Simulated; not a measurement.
# LuSF

Computed with an electronic-structure code (plane waves, PAW, 500 eV cutoff): r²SCAN, scalar-relativistic, no spin polarisation, 8×8×8 k-mesh, Gaussian smearing of 0.05 eV; PAW files: the program's generated set soft_2.

```xyz
6
Lattice="1.9571 1.1299 8.2759 -1.9571 1.1299 8.2759 0.0000 -2.2598 8.2759" Properties=species:S:1:pos:R:3 pbc="T T T"
Lu    0.0000    0.0000   12.4138
Lu    0.0000    0.0000    0.0000
S     0.0000    0.0000    9.7136
S     0.0000    0.0000   15.1140
F     0.0000    0.0000    4.4931
F     0.0000    0.0000   20.3345
```

The chain of runs began from a cell as deposited in COD, expanded in volume.

The cell has space group R-3m (read at 0.01 Å). In it the stress is -0.06, -0.06, 0.06, 0.00, 0.00, 0.00 GPa, so the shape isn't fully relaxed, and the largest force component 0.006 eV/Å. Each change below starts from this cell, without further relaxation. Stress is in GPa, positive in compression, in the order xx, yy, zz, yz, xz, xy; energies are counted from the cell above.

Question: One atom was moved along a Cartesian axis, and these forces appeared. Which atom, and about how far?
```tsv
atom	Fx (eV/Å)	Fy	Fz
Lu1	0.000	0.000	0.221
Lu2	0.000	0.000	-0.619
S3	0.000	0.000	0.243
S4	0.000	0.000	0.248
F5	0.000	0.000	-0.045
F6	0.000	0.000	-0.048
```

Answer: Atom 2 (Lu) is moved by 0.05 Å along z; the energy changes by 15.5 meV per cell.

Question: What stress follows from an engineering strain of -2 % in xx, atoms carried along?

Answer: 4.26, 1.61, 0.98, -0.48, 0.00, 0.00 GPa; the energy changes by 28.0 meV per cell. The gap on the mesh goes from 2.73 eV to 2.60 eV.
```
atom  Fx (eV/Å)      Fy      Fz
 Lu1      0.000   0.000   0.000
 Lu2      0.000   0.000   0.000
  S3      0.000  -0.059   0.131
  S4      0.000   0.059  -0.131
  F5      0.000  -0.043   0.101
  F6      0.000   0.043  -0.101
```
The change of the stress over the strain gives a clamped-atom stiffness of about 216 GPa for this component, a secant value that lies under the elastic constant in tension and over it in compression, by several per cent for each per cent of strain.
In a harmonic crystal the energy would rise by V(½Cε² − σ₀ε), with σ₀ the stress of the unstrained cell, = 28.7 meV, which matches.

Question: All atoms and the cell are disturbed at random:
```
CELL_PARAMETERS angstrom
1.99332 1.06120 8.28275
-1.91462 1.06535 8.26357
0.04294 -2.31524 8.29892
ATOMIC_POSITIONS crystal
Lu 0.52925 0.49051 0.47767
Lu 0.99202 0.01472 0.99524
S 0.39733 0.37306 0.40024
S 0.57380 0.61866 0.63312
F 0.18250 0.16252 0.19507
F 0.82510 0.84053 0.79865
```
Give the energy change, the stress and the forces.

Answer: 213.1 meV per cell; stress 1.51, 3.46, 0.22, 1.37, -2.17, 1.20 GPa. The gap on the mesh goes from 2.73 eV to 2.69 eV.
| atom | Fx (eV/Å) | Fy | Fz |
| --- | --- | --- | --- |
| Lu1 | -0.498 | -0.143 | 0.339 |
| Lu2 | 0.100 | -0.429 | -0.531 |
| S3 | -0.510 | 0.252 | 0.526 |
| S4 | 0.447 | 0.264 | -0.047 |
| F5 | -0.314 | 1.274 | 0.071 |
| F6 | 0.775 | -1.217 | -0.358 |

Kohn–Sham gaps of semilocal functionals lie under measured ones, often by a third or more. No spin–orbit coupling, a notable omission for heavy elements.

Time and hardware: 4 timed runs behind this (r2SCAN single point; inputs of 6 atoms) took 29 to 79 s of wall time each, on 4 threads of Arm Neoverse V2. Launch command: `dft run input.yaml --threads 4 --pin off --max-ram 8192MiB --backend cpu --events-out ev --progress --plain --runs-dir out`. The hosts were shared with other jobs. The program was a development build.
